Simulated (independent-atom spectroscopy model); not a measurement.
X-ray reflectivity of Nb₂O₅ / SrTiO₃

Model calculation of the specular X-ray reflectivity by Parratt recursion with Névot-Croce roughness and Henke factors; no beam divergence or background; θ is the grazing angle of incidence, not 2θ. Photon energy 8047.8 eV; layers from the top.

| layer | density (g/cm³) | thickness (nm) | roughness of its top (nm) |
| --- | --- | --- | --- |
| Nb₂O₅ | 4.44 | 1.8 | 0.42 |
| SrTiO₃ | 5.12 | substrate | 0.19 |

```csv
θ (°),log₁₀ R
0.1,-0.01
0.15,-0.02
0.2,-0.03
0.25,-0.05
0.3,-0.12
0.35,-0.85
0.4,-1.30
0.45,-1.63
0.5,-1.89
0.55,-2.12
0.6,-2.33
0.65,-2.52
0.7,-2.69
0.75,-2.86
0.8,-3.01
0.85,-3.16
0.9,-3.30
0.95,-3.44
1,-3.56
1.05,-3.69
1.1,-3.80
1.15,-3.92
1.2,-4.02
1.25,-4.12
1.3,-4.21
1.35,-4.30
1.4,-4.38
1.45,-4.45
1.5,-4.52
1.55,-4.59
1.6,-4.65
1.65,-4.70
1.7,-4.75
1.75,-4.81
1.8,-4.86
1.85,-4.90
1.9,-4.95
1.95,-5.00
2,-5.05
2.05,-5.10
```

The reflectivity stays below one half from 0.35° on. Away from its ends the grid shows no minima deeper than 0.02 in log₁₀ R, and log₁₀ R is -5.1 at 2.05°.
